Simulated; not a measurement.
# Settings compared: GdN

Launch command:

```bash
dft run input.yaml --threads 1 --pin off --max-ram 2560MiB --backend cpu --events-out ev --progress --plain --runs-dir out
```

input.yaml:

```yaml
crystal:
  lattice:
    - [2.46600974, 2.46600974, 0.0]
    - [-2.46600974, 2.46600974, 0.0]
    - [0.0, 0.0, 4.93201947]
  atoms:
    - { symbol: Gd, position: [0.0, 0.0, 0.0], spin: 6.9 }
    - { symbol: Gd, position: [0.5, 0.5, 0.5], spin: 6.9 }
    - { symbol: "N", position: [0.0, 0.0, 0.5] }
    - { symbol: "N", position: [0.5, 0.5, 0.0] }
kpoints:
  mp_grid: { grid: [5, 5, 4], shift: [0, 0, 0] }
magnetization:
  spin_polarized: true
scf:
  occupations: { method: gaussian, width: 0.0832 }
hamiltonian:
  pseudopotentials: { kind: paw }
  xc: r2scan
basis:
  ecutwfc: 500
output:
  forces: true
  stress: true
  eigenvalues: true
```

Origin of the cell: a known structure type with other elements, at an estimated volume, so it need not be a known compound.

Output of this run (shortened):

```
Pseudopotentials: kind: paw
Pseudopotential: Gd, paw, valence charge 18, recommended cutoff 500 eV (meta_gga), Gd.paw
Pseudopotential: N, paw, valence charge 5, recommended cutoff 500 eV (meta_gga), N.paw
Functional definition: r2SCAN
  exchange = r2scan_x(k0 = k0, k1 = k1, a1 = a1)
  correlation = r2scan_c
Crystal: 4 atoms, lattice volume = 59.985 Å³
Basis set: ecut = 500 eV, 1489 PW (Γ), exchange–correlation on 108×108×144 points (64 copies of the dense FFT grid, shifted against one another)
Bands: 36, of which v1, the nominal top of the filled ones, is band 23 counted from 1 (22 counted from 0)
Symmetry: 32 space group operations
Space group: Fm-3m (ITA 225), of the structure as read, at distance tolerance 3.9e-5 Å
[… 9 lines left out …]
Initial density: superposition of atomic densities (chi_scale 0.1, normalization cell, long waves kept (reshape's long-wave potential 0.00 eV rms))
Starting moments: Σ|m| = 13.8 μB on 2 of 4 sites
Functional: x = r2scan, c = r2scan; τ floored in thin density (d = 2e-4 eV/Å³)
SCF iter   1: F=—  HF=-19467.544028 eV  Δρ=5.57e-2  dr2=1.82e0  dr2_τ=1.08e-1  dr2_m=7.25e-1  M=14.000 μB ∫|m|=14.144 μB
SCF iter   2: F=—  HF=-19468.258312 eV  Δρ=2.47e-2  dr2=8.87e-1  dr2_τ=1.12e-2  dr2_m=1.73e-2  M=14.000 μB ∫|m|=14.244 μB  defer=98  κ⁻¹=1.0e0(r=1)
SCF iter   3: F=—  HF=-19468.732219 eV  Δρ=1.57e-2  dr2=3.20e-1  dr2_τ=5.20e-3  dr2_m=1.77e-3  M=14.000 μB ∫|m|=14.374 μB  defer=98  κ⁻¹=1.1e-1(r=2)
SCF iter   4: F=—  HF=-19469.104403 eV  Δρ=8.13e-3  dr2=7.41e-2  dr2_τ=1.04e-3  dr2_m=2.79e-4  M=14.000 μB ∫|m|=14.519 μB  defer=97  κ⁻¹=1.6e-2(r=3)
SCF iter   5: F=—  HF=-19469.141032 eV  Δρ=2.44e-3  dr2=1.79e-2  dr2_τ=4.58e-4  dr2_m=3.18e-4  M=14.000 μB ∫|m|=14.594 μB  defer=97
[… 4 lines left out …]
SCF iter  10: F=—  HF=-19469.182950 eV  Δρ=1.46e-4  dr2=2.49e-5  dr2_τ=6.32e-7  dr2_m=6.17e-7  M=14.000 μB ∫|m|=14.598 μB  defer=97  κ⁻¹=1.3e-4(r=5)
SCF iter  11: F=—  HF=-19469.183161 eV  Δρ=4.34e-5  dr2=1.61e-6  dr2_τ=3.80e-8  dr2_m=4.19e-8  M=14.000 μB ∫|m|=14.596 μB  defer=97  κ⁻¹=5.1e-5(r=6)
SCF iter  12: F=—  HF=-19469.183180 eV  Δρ=1.64e-5  dr2=1.39e-7  dr2_τ=8.34e-9  dr2_m=4.06e-8  M=14.000 μB ∫|m|=14.596 μB  defer=97  κ⁻¹=1.0e-5(r=7)
SCF iter  13: F=—  HF=-19469.183181 eV  Δρ=9.15e-6  dr2=4.76e-8  dr2_τ=2.43e-9  dr2_m=5.82e-9  M=14.000 μB ∫|m|=14.596 μB  defer=97  κ⁻¹=1.3e-6(r=8)
SCF iter  14: F=-19469.183181 eV  HF=-19469.183181 eV  Δρ=4.70e-6  dr2=2.13e-8  dr2_τ=6.44e-10  dr2_m=2.21e-9  M=14.000 μB ∫|m|=14.596 μB
SCF 1 converged in 14 iterations: F = -19469.183181 eV  dr2 = 2.13e-8
this state was not tested for a lower state beside it, because the mixer in use, unlike msr1, does not test its closes by its own steps (another_mixer; see scf.mixing.algorithm and scf.lower_state_search)
SCF converged after 14 iterations
Magnetization: 14.0000 μB (30.0000 up, 16.0000 down)
Absolute magnetization: 14.5965 μB (∫|ρ↑−ρ↓|, with the PAW one-centre terms)
Spin contamination: 0.0797 ħ² per cell (⟨S²⟩ above its minimum at these occupations)
Per-site moments (μB) at R_I (Å): [(6.921376, 1.017229), (6.921376, 1.017229), (-0.146897, 1.017229), (-0.146897, 1.017229)]
Free energy (F): -19469.183181 eV
Harris-Foulkes:  -19469.183181 eV  (|F-HF|=9.42e-10)
Internal energy: -19469.181365 eV  (E = F + TS)
E sigma→0 (E₀):  -19469.182273 eV
Entropy (-TS):   -0.001816 eV (-0.454 meV/atom)
Fermi energy:    14.913717 eV
--- Per-component energies (eV) ---
  E_band       = 138.694754
  E_kinetic    = 1076.249238
  E_local      = -3713.620703  (includes V_loc(G=0)·N_el)
  E_nonlocal   = 655.008210
  E_hartree    = 1525.476381
  E_xc         = -577.379113
  E_vxc        = -743.943561  (∫ρ·V_xc dr)
  E_paw        = -13191.104374  (= ΣΔE_a)
  E_vpaw       = -226.155465  (= ΣTr[D̂ρ^β])
  E_aug_tail   = 0.000032  (compensation charges beyond the density's cutoff)
  E_vtau       = 40.198033  (kinetic-family band-sum trace: ∫τ·v_τ [+ j·A + Jᵃ·Aᵃ] dr)
  E_ewald      = -5244.430559
  E_core_change = 0.619521  (= ΣΔE_core)
[… 3 lines left out …]
--- Forces (eV/Å), atoms counted from 1 ---
  atom   1  Gd     0.000000    -0.000000     0.000000
  atom   2  Gd    -0.000000    -0.000000     0.000000
  atom   3  N      0.000000    -0.000000     0.000000
  atom   4  N      0.000000    -0.000000     0.000000
  max |Σ_I F_I| component: 0.0 eV/Å
--- Stress (GPa, compression-positive) ---
        4.178995      -0.000000       0.000000
        0.000000       4.178995       0.000000
        0.000000       0.000000       4.155566
  P = ⅓ Tr σ = 4.1712 GPa (41.712 kbar)
```

The same input was run again with these changes:

1. `basis.ecutwfc` 500 → "550 eV"; `kpoints.mp_grid.grid` [5, 5, 4] → [3, 3, 3]
2. `hamiltonian.dispersion` default → d3bjatm; `basis.ecutrho_ratio` default → 6; `scf.eigensolver.kind` default → davidson; `basis.precision` default → f64
3. `scf.algorithm` default → density_mixing
4. `hamiltonian.dispersion` default → d4; `scf.occupations.method` gaussian → methfessel_paxton; `scf.occupations.width` 0.0832 → 0.005

```csv
run,end,SCF iterations,P (GPa),max force component (eV/Å),moment (μB),ΔE(σ→0) (meV/atom)
base,converged,14,4.17,0.000,14.00,0
1,converged,13,4.56,0.000,14.00,36.78
2,converged,17,2.84,0.000,14.00,–
3,converged,14,4.17,0.000,14.00,0.00
4,converged,16,2.68,0.000,14.00,–
```

Energies are compared only where functional, datasets, charge and starting cell are the same.

Not properties of the system: run 1 (too coarse or loose: `kpoints.mp_grid.grid` = [3, 3, 3]).

Caveats of the base run: f shells without a U or exact exchange are poorly placed; no spin-orbit coupling, though heavy elements are present; one start, so the magnetic state may not be the lowest; the k mesh is coarse if the cell is a metal.

Time of the base run: 19 s on 1 thread of Arm Neoverse V1, with other jobs on the host, peak memory 0.5 GiB, from the program's own first density.
